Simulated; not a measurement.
CoIrN₂ in space group R-3m (No. 166; Co on 3b, Ir on 3a, N on 6c), the unnamed program at the r²SCAN level (PAW), all energies at zero smearing, with the estimated change up to a 700 eV cutoff added, with one set of potentials and settings (totals compare only within such a set). Cell of 4 atoms (1 Co, 1 Ir, 2 N): -17849.969 eV.

```json
[
 {"element": "Co", "reference phase": "Fm-3m, 1 atoms in the cell, spin-polarised", "E (eV/atom)": "-5131.5563"},
 {"element": "Ir", "reference phase": "Fm-3m, 1 atoms in the cell", "E (eV/atom)": "-11950.0469"},
 {"element": "N", "reference phase": "Pa-3, 8 atoms in the cell", "E (eV/atom)": "-384.8341"}
]
```

Formation energy per atom, worked out: (-17849.969 − 1×(-5131.5563) − 1×(-11950.0469) − 2×(-384.8341))/4 = 0.326 eV/atom (31 kJ per mol of atoms), at 0 K, without zero-point energy or fitted corrections.

The start of the workflow was typed in or built on a structure type; neither database checked (COD, Materials Project) lists it. Whether it is the stable phase at ambient conditions was not checked. The cell was relaxed with r²SCAN under the symmetry of its start; whether a distortion lowers the energy is not shown. Spin order of the final state: ferromagnetic, the only order run, not a proven ground state. Its formation energy is positive at this level, so the cell may be metastable or incomplete. Other orbital occupations within this spin state were not tried. No Hubbard U is applied. The references are the lowest solids computed at this level, not always the standard phases (solids in place of the gases). Spin–orbit coupling is left out wherever it is not named.

Potentials: the earlier of the program's two PAW sets.
